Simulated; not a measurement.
**Question.** Write an input for a single-point calculation of PaPtGe with PBEsol (scalar-relativistic), a cutoff of 420 eV (density cutoff 4 times that), a Γ-centred 6×6×4 mesh and Gaussian smearing of 0.05 eV, with collinear spin, starting moments 2.00, 0.00, 0.00 μB on the atoms in order. Forces, stress and eigenvalues are wanted, and also Löwdin populations. The structure:
```
Pa Pt Ge
1.0
     4.2480925368    0.0000000000    0.0000000000
    -2.1240462684    3.6789560546    0.0000000000
     0.0000000000    0.0000000000    4.5750129989
Pa Pt Ge
1 1 1
Direct
  0.0000000000 0.0000000000 0.0000000000
  0.6666666667 0.3333333333 0.5000000000
  0.3333333333 0.6666666667 0.5000000000
```

**Answer.** 
```yaml
crystal:
  lattice:
    - [4.2480925368, 0.0, 0.0]
    - [-2.1240462684, 3.6789560546, 0.0]
    - [0.0, 0.0, 4.5750129989]
  atoms:
    - { symbol: Pa, position: [0.0, 0.0, 0.0], spin: 2.0 }
    - { symbol: Pt, position: [0.6666666667, 0.3333333333, 0.5] }
    - { symbol: Ge, position: [0.3333333333, 0.6666666667, 0.5] }
basis:
  ecutwfc: 420
  ecutrho_ratio: 4
kpoints:
  mp_grid: { grid: [6, 6, 4] }
hamiltonian:
  xc: pbesol
scf:
  occupations: { method: gaussian, width: 0.05 }
output:
  forces: true
  stress: true
  eigenvalues: true
  populations: true
magnetization:
  spin_polarized: true
```

Launched as:
```sh
dft run input.yaml --threads 4 --pin off --max-ram 4096MiB --backend cpu --events-out ev --progress --plain --runs-dir out
```

Run as written, it has 45 valence electrons, 1413 plane waves at Γ, 12 symmetry operations and 21 irreducible k-points; it took 13 SCF iterations in all. It ran for 5.9 s on 4 threads of Arm Neoverse V1 (shared host), peak memory 0.45 GiB.

The cell came from substitution into a structure type; whether the compound takes it is for experiment to say.
